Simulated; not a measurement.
A plane-wave DFT run (scalar-relativistic PAW potentials unless the input names others): input and command.

```yaml
crystal:
  lattice:
    - [3.1825784858, 0.0, 0.0]
    - [-1.5912892429, 2.7561938182, 0.0]
    - [0.0, 0.0, 27.4179595827]
  atoms:
    - { symbol: "N", position: [0.3333333333, 0.6666666667, 0.3100157754] }
    - { symbol: Ga, position: [0.6666666667, 0.3333333333, 0.3333515916] }
    - { symbol: "N", position: [0.6666666667, 0.3333333333, 0.404578357] }
    - { symbol: Ga, position: [0.3333333333, 0.6666666667, 0.4279141731] }
    - { symbol: "N", position: [0.3333333333, 0.6666666667, 0.5015475037] }
    - { symbol: Ga, position: [0.6666666667, 0.3333333333, 0.5217419657] }
    - { symbol: "N", position: [0.6666666667, 0.3333333333, 0.5965440611] }
    - { symbol: Ga, position: [0.3333333333, 0.6666666667, 0.6172606048] }
    - { symbol: F, position: [0.3333333333, 0.6666666667, 0.6922566845], spin: 1.0 }
basis:
  ecutwfc: 420
kpoints:
  mp_grid: { grid: [6, 6, 1] }
hamiltonian:
  xc: pbesol
scf:
  occupations: { method: gaussian, width: 0.05 }
output:
  forces: true
  eigenvalues: true
  stress: true
magnetization:
  spin_polarized: true
efield:
  axis: 3
  dipole_correction: true
  ramp_width: 0.04
```

```bash
dft run input.yaml --threads 4 --pin off --max-ram 10240MiB --backend cpu --events-out ev --progress --plain --runs-dir out
```

Abridged log:
```
Pseudopotentials: kind: paw
Pseudopotential: N, paw, valence charge 5, recommended cutoff 420 eV (normal)
Pseudopotential: Ga, paw, valence charge 13, recommended cutoff 420 eV (normal)
Pseudopotential: F, paw, valence charge 7, recommended cutoff 420 eV (normal)
Functional definition: PBEsol
Crystal: 9 atoms, lattice volume = 240.505 Å³
Basis set: ecut = 420 eV, 4723 PW (Γ), exchange–correlation on 48×48×384 points (8 copies of the dense FFT grid, shifted against one another)
Bands: 49, of which v1, the nominal top of the filled ones, is band 40 counted from 1 (39 counted from 0)
Symmetry: 6 space group operations
k-points: 7 of 36 (time reversal used)
Initial density: superposition of atomic densities (neutral atoms: chi_scale 0, normalization atom)
Starting moments: Σ|m| = 1 μB on 1 of 9 sites
Initial wavefunctions: pseudopotential atomic-orbital guess
Functional: x = pbesol(κ = 0.804, μ = 0.12345679), c = pbesol(β = 0.046)
SCF iter   1: F=—  HF=-17294.757877 eV  |F-HF|=—  |Δ(HF+E_count)|=         —  Δρ=5.72e-2 (↑4.32e-2 ↓5.72e-2) dr2=2.86e1  dr2_m=1.07e0  M=0.010 μB ∫|m|=0.177 μB  β_m=0.30  ethr=3.10e-3  p= 0.000 e·Å  D=-4.64e-6 V/Å  ΔV_dip=0.00 eV  dr2_dipole=3.99e0  V_vac-E_F(+/−)=10.33/10.33 eV  ⟨swp⟩=7.0  Hψ=2965  notcnv=0  defer=1
efield: sawtooth ramp at fractional position 0.9811 (placed from the atoms, in the widest stretch of the axis that holds none; the zero of the levels goes with the place), width 0.0400; the density the first Hamiltonian is built on has a dipole p =  0.000 e·Å; the dipole correction subtracts the counter field D = -4.64e-6 V/Å, which shifts the + side's vacuum level by +0.00 eV against the − side's; the planar-averaged density in the ramp window peaks in size at 8.9e-6 e/Å³
spin=Collinear: LDOS preconditioning applied to the charge; magnetization (m = ρ↑ − ρ↓) channel mixes plain (no charge-response kernel on spin).
SCF iter   2: F=—  HF=-17291.883801 eV  |F-HF|=—  |Δ(HF+E_count)|=    2.87e0  Δρ=4.78e-2 (↑3.67e-2 ↓4.78e-2) dr2=4.59e1  dr2_m=3.38e-1  M=1.000 μB ∫|m|=1.070 μB  β_m=1.00  ethr=3.10e-3  p=-0.118 e·Å  D=-8.90e-2 V/Å  ΔV_dip=2.44 eV  dr2_dipole=1.99e1  V_vac-E_F(+/−)=10.64/8.21 eV  ⟨swp⟩=3.0  Hψ=1535  notcnv=0  defer=33  κ⁻¹=1.0e0(r=1)
spin=Collinear: Resta preconditioning applied to the charge; magnetization (m = ρ↑ − ρ↓) channel mixes plain (no charge-response kernel on spin).
SCF iter   3: F=—  HF=-17289.120847 eV  |F-HF|=—  |Δ(HF+E_count)|=    2.76e0  Δρ=3.90e-2 (↑2.20e-2 ↓3.90e-2) dr2=1.08e1  dr2_m=1.40e0  M=0.004 μB ∫|m|=0.183 μB  β_m=0.30  ethr=3.10e-3  p=0.007 e·Å  D=5.52e-3 V/Å  ΔV_dip=-0.15 eV  dr2_dipole=5.39e0  V_vac-E_F(+/−)=8.95/9.10 eV  ⟨swp⟩=3.0  Hψ=1407  notcnv=0  defer=35  κ⁻¹=2.3e-2(r=2)
SCF iter   4: F=—  HF=-17288.450791 eV  |F-HF|=—  |Δ(HF+E_count)|=   6.70e-1  Δρ=2.75e-2 (↑1.35e-2 ↓2.75e-2) dr2=7.45e0  dr2_m=7.07e-1  M=0.019 μB ∫|m|=0.164 μB  β_m=0.30  ethr=3.10e-3  p=-0.058 e·Å  D=-4.34e-2 V/Å  ΔV_dip=1.19 eV  dr2_dipole=4.44e0  V_vac-E_F(+/−)=9.63/8.44 eV  ⟨swp⟩=2.3  Hψ=1033  notcnv=0  defer=36  κ⁻¹=1.4e-3(r=3)
SCF iter   5: F=—  HF=-17288.210056 eV  |F-HF|=—  |Δ(HF+E_count)|=   2.41e-1  Δρ=1.05e-2 (↑8.76e-3 ↓1.05e-2) dr2=6.32e-1  dr2_m=1.12e-1  M=0.313 μB ∫|m|=0.371 μB  β_m=0.30  ethr=3.10e-3  p=-0.120 e·Å  D=-9.05e-2 V/Å  ΔV_dip=2.48 eV  dr2_dipole=2.83e-1  V_vac-E_F(+/−)=10.70/8.22 eV  ⟨swp⟩=2.4  Hψ=764  notcnv=0  defer=36  κ⁻¹=5.5e-4(r=4)
SCF iter   6: F=—  HF=-17288.700262 eV  |F-HF|=—  |Δ(HF+E_count)|=   4.90e-1  Δρ=3.42e-2 (↑9.68e-3 ↓3.42e-2) dr2=3.13e1  dr2_m=4.75e-1  M=1.000 μB ∫|m|=1.031 μB  β_m=1.00  ethr=8.01e-4  p=-0.190 e·Å  D=-1.43e-1 V/Å  ΔV_dip=3.91 eV  dr2_dipole=1.88e1  V_vac-E_F(+/−)=11.11/7.19 eV  ⟨swp⟩=2.9  Hψ=1000  notcnv=0  defer=42  κ⁻¹=1.6e-4(r=5)
SCF iter   7: F=—  HF=-17288.382940 eV  |F-HF|=—  |Δ(HF+E_count)|=   3.17e-1  Δρ=2.08e-2 (↑1.90e-2 ↓2.08e-2) dr2=3.00e1  dr2_m=2.58e-3  M=1.000 μB ∫|m|=1.045 μB  β_m=1.00  ethr=8.01e-4  p=-0.160 e·Å  D=-1.20e-1 V/Å  ΔV_dip=3.30 eV  dr2_dipole=1.80e1  V_vac-E_F(+/−)=10.66/7.36 eV  ⟨swp⟩=2.1  Hψ=1298  notcnv=0  defer=39  κ⁻¹=7.5e-6(r=6)
SCF iter   8: F=—  HF=-17288.724437 eV  |F-HF|=—  |Δ(HF+E_count)|=   3.41e-1  Δρ=2.07e-2 (↑1.99e-2 ↓2.07e-2) dr2=3.12e1  dr2_m=5.18e-4  M=1.000 μB ∫|m|=1.054 μB  β_m=1.20  ethr=8.01e-4  p=-0.181 e·Å  D=-1.36e-1 V/Å  ΔV_dip=3.73 eV  dr2_dipole=1.87e1  V_vac-E_F(+/−)=10.61/6.89 eV  ⟨swp⟩=1.4  Hψ=770  notcnv=0  defer=40
Mixer restart at iter 8: flushing history
spin-set hold released at iteration 8 (site moments contracting): the magnetisation degrees of freedom join the quasi-Newton model from the next iteration; the mixer history was flushed
   ...
SCF iter  23: F=—  HF=-17288.338940 eV  |F-HF|=—  |Δ(HF+E_count)|=   1.73e-4  Δρ=4.64e-4 (↑5.42e-5 ↓4.64e-4) dr2=2.79e-3  dr2_m=1.24e-4  M=1.000 μB ∫|m|=1.075 μB  β_m=1.20  ethr=1.26e-5  p=-0.194 e·Å  D=-1.46e-1 V/Å  ΔV_dip=4.01 eV  dr2_dipole=1.58e-3  V_vac-E_F(+/−)=10.79/6.78 eV  ⟨swp⟩=1.1  Hψ=641  notcnv=0  defer=50  κ⁻¹=7.1e-8(r=8)
SCF iter  24: F=—  HF=-17288.338898 eV  |F-HF|=—  |Δ(HF+E_count)|=   4.27e-5  Δρ=4.80e-5 (↑3.26e-5 ↓4.80e-5) dr2=1.68e-5  dr2_m=1.69e-6  M=1.000 μB ∫|m|=1.075 μB  β_m=1.20  ethr=3.54e-6  p=-0.195 e·Å  D=-1.47e-1 V/Å  ΔV_dip=4.02 eV  dr2_dipole=6.85e-6  V_vac-E_F(+/−)=10.79/6.77 eV  ⟨swp⟩=1.6  Hψ=717  notcnv=0  defer=50  κ⁻¹=2.4e-7(r=8)
SCF iter  25: F=—  HF=-17288.338907 eV  |F-HF|=—  |Δ(HF+E_count)|=   9.65e-6  Δρ=1.76e-5 (↑1.76e-5 ↓1.73e-5) dr2=2.54e-6  dr2_m=2.88e-7  M=1.000 μB ∫|m|=1.075 μB  β_m=1.20  ethr=2.13e-8  p=-0.195 e·Å  D=-1.47e-1 V/Å  ΔV_dip=4.02 eV  dr2_dipole=2.91e-7  V_vac-E_F(+/−)=10.79/6.77 eV  ⟨swp⟩=2.4  Hψ=1117  notcnv=0  defer=50  κ⁻¹=1.4e-7(r=8)
SCF iter  26: F=—  HF=-17288.338913 eV  |F-HF|=—  |Δ(HF+E_count)|=   5.42e-6  Δρ=7.46e-5 (↑9.10e-6 ↓7.46e-5) dr2=8.74e-5  dr2_m=2.76e-6  M=1.000 μB ∫|m|=1.075 μB  β_m=1.20  ethr=3.21e-9  p=-0.195 e·Å  D=-1.47e-1 V/Å  ΔV_dip=4.02 eV  dr2_dipole=5.35e-5  V_vac-E_F(+/−)=10.79/6.77 eV  ⟨swp⟩=2.1  Hψ=1161  notcnv=0  defer=50  κ⁻¹=1.6e-7(r=8)
SCF iter  27: F=—  HF=-17288.338912 eV  |F-HF|=—  |Δ(HF+E_count)|=   2.47e-7  Δρ=1.94e-5 (↑5.55e-6 ↓1.94e-5) dr2=5.91e-6  dr2_m=2.43e-7  M=1.000 μB ∫|m|=1.076 μB  β_m=1.20  ethr=3.21e-9  p=-0.195 e·Å  D=-1.47e-1 V/Å  ΔV_dip=4.02 eV  dr2_dipole=3.41e-6  V_vac-E_F(+/−)=10.79/6.77 eV  ⟨swp⟩=1.6  Hψ=652  notcnv=0  defer=50  κ⁻¹=4.5e-8(r=8)
SCF iter  28: F=—  HF=-17288.338913 eV  |F-HF|=—  |Δ(HF+E_count)|=   4.25e-7  Δρ=6.62e-6 (↑2.10e-6 ↓6.62e-6) dr2=8.68e-7  dr2_m=1.97e-8  M=1.000 μB ∫|m|=1.075 μB  β_m=1.20  ethr=3.21e-9  p=-0.195 e·Å  D=-1.47e-1 V/Å  ΔV_dip=4.02 eV  dr2_dipole=4.95e-7  V_vac-E_F(+/−)=10.79/6.77 eV  ⟨swp⟩=1.6  Hψ=645  notcnv=0  defer=50  κ⁻¹=5.2e-8(r=8)
SCF iter  29: F=—  HF=-17288.338913 eV  |F-HF|=—  |Δ(HF+E_count)|=   4.82e-8  Δρ=3.32e-6 (↑1.05e-6 ↓3.32e-6) dr2=1.55e-7  dr2_m=5.29e-9  M=1.000 μB ∫|m|=1.075 μB  β_m=1.20  ethr=1.10e-9  p=-0.195 e·Å  D=-1.47e-1 V/Å  ΔV_dip=4.02 eV  dr2_dipole=9.18e-8  V_vac-E_F(+/−)=10.79/6.77 eV  ⟨swp⟩=1.9  Hψ=727  notcnv=0  defer=50  κ⁻¹=1.2e-7(r=8)
SCF iter  30: F=-17288.338913 eV  HF=-17288.338913 eV  |F-HF|=1.67e-9  |Δ(HF+E_count)|=   4.99e-9  Δρ=9.77e-7 (↑5.86e-7 ↓9.77e-7) dr2=1.02e-8  dr2_m=3.51e-10  M=1.000 μB ∫|m|=1.075 μB  ethr=1.27e-10  p=-0.195 e·Å  D=-1.47e-1 V/Å  ΔV_dip=4.02 eV  dr2_dipole=4.22e-9  V_vac-E_F(+/−)=10.79/6.77 eV  ⟨swp⟩=18.1  Hψ=3444  notcnv=0
SCF 1 converged in 30 iterations: F = -17288.338913 eV  dr2 = 1.02e-8
this state was not tested for a lower state beside it, because the mixer in use, unlike msr1, does not test its closes by its own steps (another_mixer; see scf.mixing.algorithm and scf.lower_state_search)
SCF converged after 30 iterations
Magnetization: 1.0000 μB (40.0000 up, 39.0000 down)
Absolute magnetization: 1.0763 μB (∫|ρ↑−ρ↓|, with the PAW one-centre terms)
Spin contamination: 0.0056 ħ² per cell (⟨S²⟩ above its minimum at these occupations)
Per-site moments (μB) at R_I (Å): [(0.44746417, 0.80258962), (0.00892071, 0.80258962), (0.05553242, 0.80258962), (0.00143530, 0.80258962), (0.00891362, 0.79161772), (7.07404389e-5, 0.79161772), (0.01477533, 0.79334149), (-0.00051206, 0.79334149), (0.27422134, 0.84819878)]
Free energy (F): -17288.338913 eV
Harris-Foulkes:  -17288.338913 eV  (|F-HF|=1.67e-9)
Internal energy: -17288.329122 eV  (E = F + TS)
E sigma→0 (E₀):  -17288.334018 eV
Entropy (-TS):   -0.009791 eV (-1.088 meV/atom)
Fermi energy:    -1.435945 eV
Dipole field:    D = -0.146677 V/Å  (p = -0.194951 e·Å, saw-weighted, corrected)
Work function:   Φ+ = 10.7884 eV   Φ− = 6.7669 eV
Levels:          The Fermi level and band energies are counted from a zero that moves with the ramp; work functions are not
--- Forces (eV/Å), atoms counted from 1 ---
  atom   1  N      0.00000000     0.00000000     1.76645779
  atom   2  Ga     0.00000000     0.00000000    -2.10278086
  atom   3  N      0.00000000     0.00000000     0.62122088
  atom   4  Ga     0.00000000     0.00000000     0.18978628
  atom   5  N      0.00000000     0.00000000    -1.19017139
  atom   6  Ga     0.00000000     0.00000000     1.50544094
  atom   7  N      0.00000000     0.00000000    -0.99371471
  atom   8  Ga     0.00000000     0.00000000     2.94006071
  atom   9  F      0.00000000     0.00000000    -2.73630017
--- Stress (GPa, compression-positive) ---
        0.380564       0.000000       0.000000
        0.000000       0.380564       0.000000
        0.000000       0.000000      -5.563214
  P = ⅓ Tr σ = -1.6007 GPa (-16.007 kbar)
```

Apart from outputs and empty bands, the input differs from a reference run on usual settings in kpoints.mp_grid.grid: [9, 9, 1] → [6, 6, 1]. The reference, at the same geometry (not necessarily relaxed), gave pressure -1.63 GPa (averaged over a cell that holds vacuum), largest force 2.922 eV/Å, no gap on the mesh. This run converged in 30 SCF iterations (reference: 76) with an energy at zero smearing 0.37 meV/atom above the reference's, pressure -1.60 GPa (averaged over a cell that holds vacuum), largest force 2.940 eV/Å, no gap on the mesh. 

Time: 11 s on 4 threads of Arm Neoverse V1, with other jobs on the host, peak memory 0.62 GiB.